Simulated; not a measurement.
**Stress against strain in Cu$_{3}$Pd**

```yaml
crystal:
  lattice:
    - [3.72200, 0.00000, 0.00000]
    - [0.00000, 3.72200, 0.00000]
    - [0.00000, 0.00000, 3.72200]
  atoms:
    - { symbol: Cu, position: [0.00000, 0.50000, 0.50000] }
    - { symbol: Cu, position: [0.50000, 0.00000, 0.50000] }
    - { symbol: Cu, position: [0.50000, 0.50000, 0.00000] }
    - { symbol: Pd, position: [0.00000, 0.00000, 0.00000] }
```

Atoms are numbered in the order listed.

The geometry is COD entry 1524619, unchecked; take it as a test cell. It differs from other determinations.

Spin polarisation is left out, and whether a magnetic state lies lower isn't shown here.

Method: DFT, PBEsol, all-electron LAPW, scalar-relativistic.

Settings: a Γ-centred 9×9×9 k mesh, Fermi–Dirac smearing of 0.05 eV, basis error target 0.5 meV/atom, no spin polarisation.

The strain is applied along the Cartesian axes of the cell as listed (the other components stay zero). Fractional coordinates are held (clamped ions).

σ is the change of stress from the unstrained cell, whose pressure is -8.39 GPa (positive in compression); in σ tension is positive, so slopes are stress–strain coefficients at that pressure. In a metal the k mesh adds noise.

Only quantities that a quadratic follows smoothly over the whole series are listed; rougher ones are left out.

| εxx = εyy | σzz (GPa) | σxx (GPa) |
| --- | --- | --- |
| -0.0200 | -5.08 | -6.47 |
| -0.0100 | -2.42 | -3.01 |
| 0.0000 | 0.00 | 0.00 |
| 0.0200 | 4.17 | 4.91 |

Task: Fit the series and read off the stiffness at zero strain.

Result: Least-squares fits y = p0 + p1 x + p2 x² to the rows give σzz (GPa): p1 = 231, p2 = -1100; σxx (GPa): p1 = 284, p2 = -2000. So 2 C12 = 231 GPa and C11 + C12 = 284 GPa.

Task: One run, at εxx = εyy = 0.0100, is withheld. Predict its row.

Result: The fits give 2.20, 2.66; the run gave 2.22, 2.61.

Cost: 5 timed runs behind this (inputs of 4 atoms) took 54 to 76 s of wall time each (median 54 s), on one thread of Arm Neoverse V2 or Intel Xeon 6975P-C (Granite Rapids). Launch command: `dft run input.yaml --threads 1 --pin off --max-ram 4096MiB --backend cpu --events-out ev --progress --plain --runs-dir out`. The hosts were shared, so the times are rough. The program was a development build.
